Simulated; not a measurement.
TiPbO₃ (tetragonal-perovskite type, space group P4mm)

```xyz
5
Lattice="3.8426 0.0000 0.0000 0.0000 3.8426 0.0000 0.0000 0.0000 4.4859" Properties=species:S:1:pos:R:3 pbc="T T T"
Ti     1.9213     1.9213     2.1310
Pb     0.0000     0.0000     0.1057
O      1.9213     1.9213     3.8721
O      1.9213     0.0000     1.6692
O      0.0000     1.9213     1.6692
```

Two coordinates are scanned: the volume, and the ratio of the stretch along z (the conventional c axis) to the stretch across it. Atoms keep their fractional coordinates.

Calculation: r2SCAN (plane waves to 500 eV, PAW, scalar-relativistic). k mesh 9×9×8 (Γ-centred), Fermi-Dirac smearing 0.05 eV. Compression counts positive. Points where atoms come too close for the PAW data are left out (x in tables, blank in figures). As the atoms are clamped, bonds stretch with the cell, which overstates energies and stresses. Spin-orbit coupling is left out, though Pb is heavy. The PAW data are the program's earlier set. TiPbO3 is run without spin polarisation. TiPbO3 was relaxed with its symmetry unable to fall.

```json
[
 {"σzz (GPa)": "(c/a)/(c/a)₀ = 0.920", "V/V₀ = 0.960": "x", "V/V₀ = 0.980": "x", "V/V₀ = 1.000": "x", "V/V₀ = 1.020": "x", "V/V₀ = 1.040": "x"},
 {"σzz (GPa)": "(c/a)/(c/a)₀ = 0.960", "V/V₀ = 0.960": "x", "V/V₀ = 0.980": "x", "V/V₀ = 1.000": "x", "V/V₀ = 1.020": "[?]", "V/V₀ = 1.040": "-1.9"},
 {"σzz (GPa)": "(c/a)/(c/a)₀ = 1.000", "V/V₀ = 0.960": "7.4", "V/V₀ = 0.980": "3.5", "V/V₀ = 1.000": "0.0", "V/V₀ = 1.020": "[?]", "V/V₀ = 1.040": "-6.0"},
 {"σzz (GPa)": "(c/a)/(c/a)₀ = 1.040", "V/V₀ = 0.960": "[?]", "V/V₀ = 0.980": "-0.4", "V/V₀ = 1.000": "-3.6", "V/V₀ = 1.020": "-6.5", "V/V₀ = 1.040": "-9.1"},
 {"σzz (GPa)": "(c/a)/(c/a)₀ = 1.080", "V/V₀ = 0.960": "0.0", "V/V₀ = 0.980": "[?]", "V/V₀ = 1.000": "-6.3", "V/V₀ = 1.020": "-9.0", "V/V₀ = 1.040": "-11.4"}
]
```

Problem. Complete the blanks.

Solution. 
- (c/a)/(c/a)₀ = 0.960, V/V₀ = 1.020: 1.3
- (c/a)/(c/a)₀ = 1.000, V/V₀ = 1.020: -3.1
- (c/a)/(c/a)₀ = 1.040, V/V₀ = 0.960: 3.2
- (c/a)/(c/a)₀ = 1.080, V/V₀ = 0.980: -3.3

(A scan under strain: stresses follow from slopes of the energy per volume, elastic moduli from its curvatures.)
